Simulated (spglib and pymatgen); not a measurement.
**La$_{2}$CuO$_{4}$: one structure**

The cell below is in an arbitrary setting: basis, origin, orientation and order of atoms are not standard.

```
La2CuO4
1.0
    2.67815    -6.55198     5.54339
    2.67815     6.55198    -5.54339
   -2.67815     6.55198     0.00000
Cu La O
2 4 8
Cartesian
  2.25235   7.01396  -1.87306
  2.25235   0.46198   0.89864
 -0.42580   2.28330   0.97985
 -0.42580   8.83528  -1.95427
  2.25235   5.19264   0.81743
  2.25235  -1.35934   3.75154
  0.91328   0.60914  -0.48721
  2.25235   4.56640  -1.54162
  0.91328   0.31482   2.28449
  3.59143   0.60914  -0.48721
  0.91328   6.86680  -3.25890
 -0.42580   4.56640   0.56720
  2.25235  -3.64244   3.33889
  2.25235   2.90954   1.23008
```

Question: Determine the space group and list the independent atoms.

Answer: Orthorhombic, point group mmm, Pearson symbol oS28; the primitive cell holds 14 atoms. Sites, in one of the equivalent choices of origin:

Space group Cmce (No. 64); a = 5.3563 Å, b = 13.1039 Å, c = 5.5434 Å, α = 90.00°, β = 90.00°, γ = 90.00°

```csv
atom,site,symmetry,x,y,z
La,8f,m..,0.0000,0.3610,0.0147
Cu,4a,2/m..,0.0000,0.0000,0.0000
O,8e,.2.,0.2500,0.0112,0.2500
O,8f,m..,0.0000,0.3132,0.4402
```

The structure is the DFT-relaxed one (GGA, GGA+U or r2SCAN) of Materials Project entry mp-36480. Worked out with spglib and pymatgen to 0.01 Å.
